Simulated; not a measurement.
Cs₂AgBi, relaxation

Run with:

```bash
dft run input.yaml --threads 2 --pin off --max-ram 2560MiB --backend cpu --events-out ev --progress --plain --runs-dir out
```

Input:

```yaml
crystal:
  lattice:
    - [5.467916, 4.339123, 0.0]
    - [5.467916, -4.339123, 0.0]
    - [0.0, 0.0, -6.555286]
  atoms:
    - { symbol: Bi, position: [0.2302, 0.7698, 0.75] }
    - { symbol: Bi, position: [0.7698, 0.2302, 0.25] }
    - { symbol: Ag, position: [0.496, 0.496, 0.0] }
    - { symbol: Ag, position: [0.504, 0.504, 0.5] }
    - { symbol: Cs, position: [0.678, 0.976, 0.737] }
    - { symbol: Cs, position: [0.322, 0.024, 0.237] }
    - { symbol: Cs, position: [0.976, 0.678, 0.263] }
    - { symbol: Cs, position: [0.024, 0.322, 0.763] }
  symmetry: { tolerance: 0.0003 }
kpoints:
  mp_grid: { grid: [4, 4, 4], shift: [0, 0, 0] }
magnetization:
  spin_polarized: false
scf:
  occupations: { method: fermi_dirac }
  lower_state_search: "off"
hamiltonian:
  pseudopotentials: { kind: paw }
  xc: pbe
basis:
  ecutwfc: 420
  fft_grid_basis: typed
relax:
  max_steps: 40
output:
  forces: true
  stress: true
  eigenvalues: true
  bader: true
  populations: true
  elf: true
  write_potential: true
  volumetric_format: npy
  dos:
    e_range: [-12, 8]
    de: 0.05
    projected: { site_lists: { Ag: [Ag], Bi: [Bi], Cs: [Cs] } }
checkpoint:
  read: saved_state
```

Origin of the cell: a known structure type with other elements, at an estimated volume, so it need not be a known compound.

The smearing width isn't typed, so it takes its default of 0.1 eV.

The saved state is a converged single point of the same cell.

Steps:

```
step  ΔF (meV/atom)  max force component (eV/Å)  SCF iterations  step was
   1            0.0                       0.566               6  accepted
   2           -9.0                       0.062               5  accepted
   3           -9.8                       0.030               6  accepted
   4           -9.9                       0.001               6  accepted
```

Before:

Space group C222_1 (No. 20); the run's cell has a = 6.980 Å, b = 6.980 Å, c = 6.555 Å, α = 90.00°, β = 90.00°, γ = 76.87°. Shortest distances: Ag–Bi 2.86 Å, Ag–Ag 3.28 Å.

After:

Space group Cmcm (No. 63); the run's cell has a = 6.980 Å, b = 6.980 Å, c = 6.555 Å, α = 90.00°, β = 90.00°, γ = 76.87°. Shortest distances: Ag–Bi 2.78 Å, Ag–Ag 3.28 Å.

```yaml
crystal:
  lattice:
    - [5.46792, 4.33912, 0.00000]
    - [5.46792, -4.33912, 0.00000]
    - [0.00000, 0.00000, -6.55529]
  atoms:
    - { symbol: Bi, position: [0.24065, 0.75935, 0.75000] }
    - { symbol: Bi, position: [0.75935, 0.24065, 0.25000] }
    - { symbol: Ag, position: [0.49990, 0.49990, 0.00000] }
    - { symbol: Ag, position: [0.50010, 0.50010, 0.50000] }
    - { symbol: Cs, position: [0.68197, 0.97195, 0.74994] }
    - { symbol: Cs, position: [0.31803, 0.02805, 0.24994] }
    - { symbol: Cs, position: [0.97195, 0.68197, 0.25006] }
    - { symbol: Cs, position: [0.02805, 0.31803, 0.75006] }
```

- Free energy lowered by: 9.9 meV/atom
- Final pressure: 2.91 GPa
- Relaxation steps listed: 4
- Gap on the mesh: 0.95 eV

Caveats: no spin-orbit coupling, though heavy elements are present; the SCF threshold is looser than advised for a stress; the relaxation held the start's symmetry, so the end may be a saddle point.

Time: 95 s of wall time on 2 CPU thread(s) of a shared host, from a saved density.
